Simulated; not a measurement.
Cu₃N:
```yaml
crystal:
  lattice:
    - [0.00000, 2.76497, 2.76497]
    - [2.76497, 0.00000, 2.76497]
    - [2.76497, 2.76497, 0.00000]
  atoms:
    - { symbol: N, position: [0.00000, 0.00000, 0.00000] }
    - { symbol: Cu, position: [0.50000, 0.50000, 0.50000] }
    - { symbol: Cu, position: [0.25000, 0.25000, 0.25000] }
    - { symbol: Cu, position: [0.75000, 0.75000, 0.75000] }
```

Relaxed with HSE06. Special points in fractions of this cell's reciprocal vectors: Γ (0.000, 0.000, 0.000); X (0.500, 0.000, 0.500); U (0.625, 0.250, 0.625); K (0.375, 0.375, 0.750); L (0.500, 0.500, 0.500); W (0.500, 0.250, 0.750).

Task: List the band energies nearest the Fermi level at these points for HSE06 in a plane-wave PAW code.

Result: In eV from the Fermi level; about four levels below and three above (degenerate sets whole), none deeper than 8.9 eV; … stands for higher levels left out; points with the same levels are listed once.

```csv
k,below,above
Γ,-2.33 -2.33 -2.32 -2.32 -2.32 -0.01 -0.01 -0.01,…
X,-2.36 -2.05 -2.05 -1.94,1.14 5.50 5.95
U,-2.09 -2.05 -1.89 -1.67,2.14 4.78 5.46
L,-2.22 -0.05 -0.05 -0.04,4.36 …
W,-2.51 -2.51 -1.97 -1.97 -1.89,3.76 4.21 …
```

Space group Fm-3m. A made-up cell: these elements were put on the sites of a structure type; neither database checked (COD, Materials Project) lists it. COD files the formula under space group No. 221, so this cell is another polymorph or a model. Whether it is the stable phase at ambient conditions was not checked. The HSE06 relaxation kept the symmetry of its start; its stability against distortions is not shown here. The run is not spin-polarised. The hybrid run found no gap, on a coarse k-mesh.

Potentials: the later of the program's two PAW sets.
